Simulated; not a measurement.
The relaxed structure here is a generated cell of PtSe2: the first start was made by placing the elements on the sites of a structure type, and the end was not matched to a known phase here, so it may be hypothetical. Known forms of PtSe2 include space group No. 164.

One stationary structure of PtSe$_{2}$. These are PBEsol (plane waves to 420 eV, PAW, scalar-relativistic) values and carry that method's errors.

```xyz
3
Lattice="4.7060 0.0000 0.0000 -2.3530 4.0755 0.0000 0.0000 0.0000 2.7714" Properties=species:S:1:pos:R:3 pbc="T T T"
Pt     0.0000     0.0000     0.0000
Se     0.0000     2.7170     1.3857
Se     2.3530     1.3585     1.3857
```

Problem. Find the space group and the Wyckoff positions (tolerance 0.01 Å).

Solution. Space group P6/mmm (No. 191); a = 4.706 Å, b = 4.706 Å, c = 2.771 Å, α = 90.00°, β = 90.00°, γ = 120.00°

| atom | site | symmetry | x | y | z |
|---|---|---|---|---|---|
| Pt | 1a | 6/mmm | 0.0000 | 0.0000 | 0.0000 |
| Se | 2d | -6m2 | 0.3333 | 0.6667 | 0.5000 |

Problem. Give the shortest distances between elements (the closest pairs, up to four, under 3.6 Å).

Solution. Se–Se 2.72 Å; Pt–Pt 2.77 Å; Pt–Se 3.05 Å.

```yaml
volume_per_atom: 17.72 Å³
band_gap: no gap (metallic)
Density of states at the Fermi level: about 0.75 states/eV/atom (0.05 eV Fermi–Dirac broadening, 12×12×17 k-mesh)
```

No spin polarisation in the result.

The run could not lose the symmetry of its start: the end is stationary, and may be a saddle point rather than a minimum.

All atoms sit on sites fixed by symmetry, so only the cell could relax.
